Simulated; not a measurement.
MoN (NiAs type, P6_3/mmc), a = b = 2.8153 Å, c = 5.6066 Å, α = β = 90.00°, γ = 120.00°.

Relaxed with LDA.

Task: Decompose the optical modes at the zone centre into irreducible representations, and say which are infrared and Raman allowed.

Result: Point group 6/mmm: Γ_opt = A2u + B1g + B2u + E1u + E2g + E2u. Infrared: A2u, E1u. Raman: E2g.

Task: Assign frequencies (DFPT, the unnamed program at the LDA level (PAW)).

Result: E2u 165, B2u 335, A2u 405, E1u 488, E2g 541, B1g 651 cm⁻¹.

Subscripts of B labels follow the axes of the standard setting.

The first step of the workflow began from a Materials Project structure, measured or hypothetical; the Crystallography Open Database copy checked does not list it. COD files the formula under space group No. 186. Whether it is the stable phase at ambient conditions was not checked. Symmetry was held in the LDA relaxation; whether a distortion lowers the energy is not shown. No spin polarisation was allowed. As this level gives no gap, phonon frequencies hold no LO–TO term and depend on the k-mesh and smearing (Fermi–Dirac, 0.1 eV here).

Potentials: the earlier of the program's two PAW sets. The files were generated under PBE; for other functionals the program regenerates the frozen cores, and for LDA and PBEsol the local potential too.
